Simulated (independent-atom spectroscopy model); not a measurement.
**Microprobe k-ratios of CaBe₂Ge₂**

Material: CaBe₂Ge₂, density 4.211 g/cm³ (from a cell in the Crystallography Open Database). k-ratios are calculated against notional pure-element standards by Monte Carlo with 8000 tracks; absorption is included, secondary fluorescence is not, and H to Be give no line.

Beam 10 keV at normal incidence, take-off angle 40°.

| line | mass share (%) | k-ratio | k / mass fraction | escaping fraction | mean depth (nm) |
| --- | --- | --- | --- | --- | --- |
| Ca Kα | 19.7 | 0.212 | 1.08 | 0.95 | 170 |
| Ge Lα | 71.4 | 0.642 | 0.90 | 0.81 | 220 |

Run: 0.31 s of CPU time on 1 thread of Intel(R) Xeon(R) Processor @ 2.60GHz (shared host), peak memory 0.87 GiB. The time includes the standards where they had not yet been cached.
